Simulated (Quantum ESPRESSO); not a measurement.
# SiO₂ (I-42d) under strain

```yaml
crystal:
  lattice:
    - [-2.47729, 2.47729, 3.65567]
    - [2.47729, -2.47729, 3.65567]
    - [2.47729, 2.47729, -3.65567]
  atoms:
    - { symbol: Si, position: [0.00000, 0.00000, 0.00000] }
    - { symbol: Si, position: [0.75000, 0.25000, 0.50000] }
    - { symbol: O, position: [0.37500, 0.22641, 0.35141] }
    - { symbol: O, position: [0.77359, 0.12500, 0.14859] }
    - { symbol: O, position: [0.87500, 0.02359, 0.64859] }
    - { symbol: O, position: [0.97641, 0.62500, 0.85141] }
```
The cell was made here from a computed Materials Project entry: atoms relaxed in the unchanged cell (PBE without dispersion, pw.x of a modified build of Quantum ESPRESSO, symmetry kept). The parent is SiO2 in I-42d; whether this form has been observed was not checked. Stability against distortions was not tested.

The last row's change in full: strained by +2 % along the unique axis and by -1 % across it, atoms relaxed (PBE, pw.x of Quantum ESPRESSO); the other rows go along the same path.

Method: field gradients by a PBE PAW density (pw.x of Quantum ESPRESSO, JTH datasets) with the all-electron reconstruction of Petrilli and co-workers, 22.5 Ha, k-mesh 6×6×6 through Γ. Values are those of the named site's first atom. Cores are frozen. Against all-electron runs on small test molecules, this scheme's |Vzz| missed by −6 % on Si, −2 to +6 % on O.

Unchanged cell: Vzz Si (a.u.) = -0.003, Vzz O (a.u.) = 0.935.

Question: How do these values move along the path (axial strain (%): -2, +2)?

Answer: 
```
axial strain (%)  Vzz Si (a.u.)  Vzz O (a.u.)
----------------  -------------  ------------
-2                        0.036         0.930
0                        -0.003         0.935
+2                       -0.042         0.943
```

As single numbers, gradients under 0.02 a.u. lie near what cutoff and mesh leave (some 0.003 a.u. in our sweeps); these rows share cutoff and mesh counts, so their differences are steadier.
